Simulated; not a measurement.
The current through a thin insulator falls as exp(−2kd), with k the slowest decay constant of states in the gap.

MgO serves as the reference. The Fermi level is put at mid-gap. Of the planes computed for each crystal, the one with the slowest decay is listed. Wanted: the thickness for 6 decades of attenuation, and how many decades a 2.0 nm film gains over the reference.

Computed with a plane-wave PAW program. plane, in the cell as filed, gap, decay constant k, slowest state: r²SCAN, complex band structure, on cells taken as filed or relaxed beforehand.

Whether these are the forms stable at ambient conditions was not checked: KSO2F (P2₁/m, mP10); Cs2NaVO4 (P2₁/m, mP16); CsAgN2O6 (C2/m, mS40). Run without spin polarisation: Cs2NaVO4 (P2₁/m, mP16). Cells under pressure at the level used (negative: too large): KSO2F (P2₁/m, mP10) −2 GPa, Cs2NaVO4 (P2₁/m, mP16) −4 GPa, CsAgN2O6 (C2/m, mS40) −4 GPa. Spin–orbit coupling is left out unless named; no shift is given for Cs2NaVO4 (P2₁/m, mP16), CsAgN2O6 (C2/m, mS40).

```
crystal                     plane, in the cell as filed  gap on the mesh (eV)  k at mid-gap (1/Å)  planes computed  slowest state
--------------------------  ---------------------------  --------------------  ------------------  ---------------  -------------
KSO2F (P2₁/m, mP10)                               (100)                  4.39               0.463                1           at Γ
Cs2NaVO4 (P2₁/m, mP16)                            (001)                  4.09               0.513                1          off Γ
CsAgN2O6 (C2/m, mS40)                             (100)                  3.06               0.453                1           at Γ
KMgF3 (cubic perovskite)                          (001)                  8.31               0.578                1           at Γ
MgO (rock salt), reference                        (111)                  5.76               0.362                3           at Γ
```

The figures follow from the printed values by these rules: decades per nm = 2k × 10 Å/ln 10 = 8.686 k; thickness = 6/(decades per nm); extra decades of a 2.0 nm film = 2.0 × (row − reference).

### Question
Work out decades per nm, thickness and decades beyond the reference for KMgF3.

### Answer

1. decades per nm: 8.686 × 0.578 = 5.021
2. thickness: 6/5.021 = 1.19 nm
3. decades beyond the reference: 2.0 × (5.021 − 3.144) = 3.8

### Question
Put the candidates in order of decades per nm, highest first.

### Answer
The same steps for every row:

| crystal | decades per nm | thickness (nm) | decades beyond the reference |
|---|---|---|---|
| KSO2F (P2₁/m, mP10) | 4.022 | 1.49 | 1.8 |
| Cs2NaVO4 (P2₁/m, mP16) | 4.456 | 1.35 | 2.6 |
| CsAgN2O6 (C2/m, mS40) | 3.935 | 1.52 | 1.6 |
| KMgF3 (cubic perovskite) | 5.021 | 1.19 | 3.8 |
| MgO (rock salt), reference | 3.144 | 1.91 | 0.0 |

In order of decades per nm, highest first: KMgF3 (5.021 ± 0.30), Cs2NaVO4 (P2₁/m, mP16) (4.456 ± 0.27), KSO2F (P2₁/m, mP10) (4.022 ± 0.24) ≈ CsAgN2O6 (C2/m, mS40) (3.935 ± 0.24), MgO (3.144 ± 0.19). The ± follows from allowances picked for this note (decay constant k 6 %), carried to first order and added in quadrature; ≈ joins neighbours closer than their two ± added in quadrature. 4 of the 4 others clearly beat the reference on this figure.

The gaps are the functional's own, as a rule smaller than measured ones, and k shrinks with them; planes not computed could decay more slowly; interface matching and symmetry filtering by the electrodes are not included. Where several phases of a formula are at hand, those over 0.1 eV/atom above the lowest were not drawn (by r²SCAN where it compared them, else by the largest value; a layered or molecular lowest phase counts only with a dispersion term); other phases could lie lower still. Crystals of Pb, Bi, Tl or Hg, those whose gap spin–orbit coupling moves by over 0.3 eV, and those of Te, I or Sb with no such test at hand were not drawn. Rows were sampled with a lean to familiar crystals, related or not, whatever their agreement with measurement; tables with many equal figures were not kept. Limits of the draw: gap over 1 eV, no layered crystals, primitive or conventional cells alone; no unfamiliar magnets, and cubic perovskites only if shown or known to be stable. As a rule kept out of such tables: 4f compounds, open-shell compounds run without a Hubbard term, cells found unstable in the tests at hand, cells close to a higher symmetry, and runs set to a pressure or over 12 % in volume from the crystal's fullest run.
